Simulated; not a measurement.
Values for one crystal, relaxed and computed with an electronic-structure code at the PBEsol level (PAW); other levels are named.

- Volume per atom: 16.02 Å³
- Electronic character: metallic (no gap)
- Pressure derivative B′: 4.8
- Zone-centre stability: no imaginary mode at Γ
- Bulk modulus (Birch–Murnaghan fit): 225 GPa
- Elastic constants (relaxed ions, GPa): C11 = 78.2, C12 = 298, C44 = 146
- Mechanical stability: unstable (C has a negative eigenvalue)

Task: Which of these materials gives this?
(A) ScAg, CsCl type
(B) RhPb, CsCl type
(C) AgW, CsCl type
(D) AlNi, CsCl type

Result: C, AgW, CsCl type

Space group Pm-3m (CsCl type). The start of the workflow was typed in or built on a structure type; neither database checked (COD, Materials Project) lists it. Whether it is the stable phase at ambient conditions was not checked. The cell was relaxed with PBEsol under the symmetry of its start. No spin polarisation was allowed. Its formation energy is positive at this level, so the cell may be metastable or incomplete. As this level gives no gap, shear constants depend on the k-mesh and smearing (Fermi–Dirac, 0.1 eV here). Spin–orbit coupling is left out wherever it is not named.

Potentials: the earlier of the program's two PAW sets. The files were generated under PBE; for other functionals the program regenerates the frozen cores, and for LDA and PBEsol the local potential too.
